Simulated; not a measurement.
Input file for the unnamed code:

Unnamed-code input:
```yaml
crystal:
  lattice:
    - [3.3810888225, 0.0, 0.0]
    - [-1.6905444113, 2.9281088128, 0.0]
    - [0.0, 0.0, 4.71241]
  atoms:
    - { symbol: Be, position: [0.0, 0.0, 0.0] }
    - { symbol: Be, position: [0.0, 0.0, 0.5] }
    - { symbol: S, position: [0.3333333333, 0.6666666667, 0.25] }
    - { symbol: S, position: [0.6666666667, 0.3333333333, 0.75] }
kpoints:
  mp_grid: { grid: [8, 8, 5] }
basis: { xc_grid: 2 }
hamiltonian:
  xc: pbe
  pseudopotentials: { paw: { folder: ./paw }, kind: paw }
scf:
  occupations: { method: gaussian, width: 0.05 }
relax:
  f_tol: 0.02
  max_steps: 150
  cell: {}
output: { eigenvalues: true }
```

Output (shortened):

```
Relaxation: its limit of steps is 150 (relax.max_steps)
Pseudopotentials: kind: paw
Pseudopotential: Be, paw, valence charge 2
Pseudopotential: S, paw, valence charge 6
Functional definition: PBE
Crystal: 4 atoms, lattice volume = 46.654 Å³
Basis set: ecut = 420 eV, 915 PW (Γ), exchange–correlation on 48×48×64 points (8 copies of the dense FFT grid, shifted against one another)
Bands: 12, of which v1, the nominal top of the filled ones, is band 8 counted from 1 (7 counted from 0)
Symmetry: 24 space group operations
Space group: P63/mmc (ITA 194), of the structure as read, at distance tolerance 3.6e-5 Å
k-points: 30 of 320
Initial density: superposition of atomic densities (chi_scale 0.1, normalization cell, long waves kept (reshape's long-wave potential 0.00 eV rms))
Initial wavefunctions: pseudopotential atomic-orbital guess
Eigensolver: davidson
Functional: x = pbe(κ = 0.804, μ = 0.2195149727645171), c = pbe(β = 0.06672455060314922)
all-band conjugate gradients solve this SCF's bands
SCF 1 converged in 7 iterations: F = -1991.472081 eV  dr2 = 1.20e-9
relax step   1: F+E_penalty+E_count = -1991.47208116 eV  Δ(F+E_penalty+E_count) = +0.000e0 eV  max|allowed force component| = 1.388e-16 eV/Å  Δτ_max = 0.0000 Å  P = +7.490 GPa  Ω = 46.654 Å³  (7 SCF iters, dr2 threshold 1.00e-7 eV, accepted)
density extrapolation: transplant  |δρ|_rms = 3.067e-2 e/Å³  SAD shift = 1.690e-2 e/Å³
Crystal: 4 atoms, lattice volume = 48.049 Å³
Basis set: ecut = 420 eV, 929 PW (Γ), exchange–correlation on 48×48×64 points (8 copies of the dense FFT grid, shifted against one another)
Initial density: handed on by an earlier stage of this run
Initial wavefunctions: those handed on with the density
SCF 2 converged in 5 iterations: F = -1991.732266 eV  dr2 = 4.67e-8
relax step   2: F+E_penalty+E_count = -1991.73226640 eV  Δ(F+E_penalty+E_count) = -2.602e-1 eV  max|allowed force component| = 1.295e-16 eV/Å  Δτ_max = 0.0000 Å  P = +3.503 GPa  Ω = 48.049 Å³  energy of the carried Pulay correction = -2.067e-4 eV  (5 SCF …
density extrapolation: transplant  |δρ|_rms = 2.864e-2 e/Å³  SAD shift = 1.477e-2 e/Å³
Crystal: 4 atoms, lattice volume = 49.004 Å³
Basis set: ecut = 420 eV, 965 PW (Γ), exchange–correlation on 48×48×64 points (8 copies of the dense FFT grid, shifted against one another)
SCF 3 converged in 5 iterations: F = -1991.847063 eV  dr2 = 2.24e-8
relax step   3: F+E_penalty+E_count = -1991.84706289 eV  Δ(F+E_penalty+E_count) = -1.148e-1 eV  max|allowed force component| = 7.401e-17 eV/Å  Δτ_max = 0.0000 Å  P = +1.082 GPa  Ω = 49.004 Å³  energy of the carried Pulay correction = -3.537e-4 eV  (5 SCF …
density extrapolation: transplant  |δρ|_rms = 2.707e-2 e/Å³  SAD shift = 4.432e-3 e/Å³
Crystal: 4 atoms, lattice volume = 49.381 Å³
Basis set: ecut = 420 eV, 977 PW (Γ), exchange–correlation on 48×48×64 points (8 copies of the dense FFT grid, shifted against one another)
SCF 4 converged in 4 iterations: F = -1991.853363 eV  dr2 = 9.17e-8
relax step   4: F+E_penalty+E_count = -1991.85336285 eV  Δ(F+E_penalty+E_count) = -6.300e-3 eV  max|allowed force component| = 3.701e-17 eV/Å  Δτ_max = 0.0000 Å  P = +0.222 GPa  Ω = 49.381 Å³  energy of the carried Pulay correction = -4.086e-4 eV  (4 SCF …
density extrapolation: transplant  |δρ|_rms = 2.663e-2 e/Å³  SAD shift = 6.752e-4 e/Å³
Crystal: 4 atoms, lattice volume = 49.473 Å³
SCF 5 converged in 3 iterations: F = -1991.853421 eV  dr2 = 5.99e-8
relax step   5: F+E_penalty+E_count = -1991.85342143 eV  Δ(F+E_penalty+E_count) = -5.858e-5 eV  max|allowed force component| = 1.480e-16 eV/Å  Δτ_max = 0.0000 Å  P = +0.021 GPa  Ω = 49.473 Å³  energy of the carried Pulay correction = -4.201e-4 eV  (3 SCF …
Crystal: 4 atoms, lattice volume = 49.473 Å³
Basis set: ecut = 420 eV, 977 PW (Γ), exchange–correlation on 48×48×72 points (8 copies of the dense FFT grid, shifted against one another)
Initial wavefunctions: pseudopotential atomic-orbital guess (no wavefunctions were taken with the density)
SCF 6 converged in 5 iterations: F = -1991.854871 eV  dr2 = 2.79e-11
relax step   6: F+E_penalty+E_count = -1991.85487138 eV  Δ(F+E_penalty+E_count) = -1.450e-3 eV  max|allowed force component| = 1.203e-16 eV/Å  Δτ_max = 0.0000 Å  P = +0.060 GPa  Ω = 49.473 Å³  stress off target by 1.19e-1 GPa  SCF on the basis re-selected at …
density extrapolation: transplant  |δρ|_rms = 2.657e-2 e/Å³  SAD shift = 2.232e-4 e/Å³
Crystal: 4 atoms, lattice volume = 49.500 Å³
SCF 7 converged in 3 iterations: F = -1991.854877 eV  dr2 = 4.82e-9
relax step   7: F+E_penalty+E_count = -1991.85487714 eV  Δ(F+E_penalty+E_count) = -5.756e-6 eV  max|allowed force component| = 2.868e-16 eV/Å  Δτ_max = 0.0000 Å  P = +0.000 GPa  Ω = 49.500 Å³  energy of the carried Pulay correction = -3.488e-6 eV  (3 SCF …
Crystal: 4 atoms, lattice volume = 49.500 Å³
SCF 8 converged in 5 iterations: F = -1991.854882 eV  dr2 = 5.00e-13
relax step   8: F+E_penalty+E_count = -1991.85488150 eV  Δ(F+E_penalty+E_count) = -4.367e-6 eV  max|allowed force component| = 3.007e-16 eV/Å  Δτ_max = 0.0000 Å  P = +0.000 GPa  Ω = 49.500 Å³  stress off target by 1.19e-3 GPa  SCF on the basis re-selected at …
SCF converged after 5 iterations
Stability not checked: this state was not tested for a lower state beside it, because too few of the mixer's solves of this state at the end of the SCF gave a …
Free energy (F): -1991.854882 eV
Harris-Foulkes:  -1991.854882 eV  (|F-HF|=4.55e-13)
Internal energy: -1991.854882 eV  (E = F + TS)
E sigma→0 (E₀):  -1991.854882 eV
Fermi energy:    8.892759 eV
--- Per-component energies (eV) ---
  E_band       = 34.244797
  E_kinetic    = 253.371142
  E_local      = -166.036145  (includes V_loc(G=0)·N_el)
  E_nonlocal   = 75.360678
  E_hartree    = 50.732752
  E_xc         = -219.450463
  E_vxc        = -208.127704  (∫ρ·V_xc dr)
  E_paw        = -1334.251323  (= ΣΔE_a)
  E_vpaw       = -21.788677  (= ΣTr[D̂ρ^β])
  E_aug_tail   = -0.000001  (compensation charges beyond the density's cutoff)
  E_ewald      = -651.581520
  E_smearing   =  0.000000  (= −TS)
  E_closure    = 0.000000  (closes the sum)
  Σ components = -1991.854882   (vs F -1991.854882, Δ=0.00e0)
--- Forces (eV/Å), atoms counted from 1 ---
  atom   1  Be     0.00000000     0.00000000     0.00000000
  atom   2  Be     0.00000000     0.00000000     0.00000000
  atom   3  S      0.00000000     0.00000000     0.00000000
  atom   4  S      0.00000000     0.00000000     0.00000000
  max |Σ_I F_I| component: 5.55e-17 eV/Å
--- Stress (GPa, compression-positive) ---
       -0.000218       0.000000       0.000000
        0.000000      -0.000218       0.000000
        0.000000       0.000000       0.001188
  P = ⅓ Tr σ = 0.0003 GPa (0.003 kbar)
  The stress holds the Pulay correction. Without it, at fixed plane waves, as pw.x and ABINIT print it: P = -0.0206 GPa
  The stress includes an estimate of the error left by incomplete SCF convergence (largest component  0.0000 GPa; it does not cover the PAW one-centre terms).
--- Band table (eV; the first three rows and the last of 30) ---
  k-point 0: bands = ["-7.1539", "-4.7808", "0.8619", "7.2679", "7.2679", "7.3031", "7.3031", "8.0865", "11.4995", "12.8517", "13.8118", "13.8118"]
  k-point 1: bands = ["-6.9997", "-5.1436", "1.5247", "7.1126", "7.2992", "7.2992", "7.3276", "7.3276", "11.6534", "12.9788", "13.5486", "13.5486"]
  k-point 2: bands = ["-6.5528", "-5.8752", "3.1294", "5.1494", "7.3548", "7.3548", "7.3656", "7.3656", "12.0858", "12.6624", "13.2350", "13.2350"]
  k-point 29: bands = ["-4.2711", "-4.1162", "1.4491", "1.7560", "2.5586", "3.0149", "6.7379", "7.2409", "11.5117", "12.2895", "12.4360", "14.0249"]
  band table: 12 of 12 bands, residual norms ≤ 1.0e-3 eV
--- Relaxed structure (6 steps of the walk, 6 accepted, 2 SCFs on fresh bases) ---
  F+E_penalty+E_count = -1991.85488150 eV   max|allowed force component| = 3.007e-16 eV/Å   (the final SCF, on the basis selected at the relaxed cell)
to start a new deck from the relaxed geometry:
  cell:  # Å, volume = 49.4998 Å³
    - [3.300698735737667, 2.8181092788876464e-11, 0.0]
    - [-1.650349367893239, 2.858488955373909, 0.0]
    - [0.0, 0.0, 5.2463913249205225]
  atoms:
    - { symbol: Be, position: [0.0, 0.0, 0.0] }
    - { symbol: Be, position: [0.0, 0.0, 0.5] }
    - { symbol: S, position: [0.33333333333333337, 0.6666666666666669, 0.25] }
    - { symbol: S, position: [0.6666666666666669, 0.3333333333333333, 0.7500000000000001] }
```

Cost: about 20 core-seconds (a rough figure) on shared cores.

Space group P6_3/mmc (NiAs type). The start of the workflow was typed in or built on a structure type; neither database checked (COD, Materials Project) lists it. COD files the formula under space group No. 216, so this cell is another polymorph or a model. Whether it is the stable phase at ambient conditions was not checked. The PBE relaxation kept the symmetry of its start; whether a distortion lowers the energy is not shown.

Potentials: the earlier of the program's two PAW sets.

The unnamed code is a plane-wave DFT program.
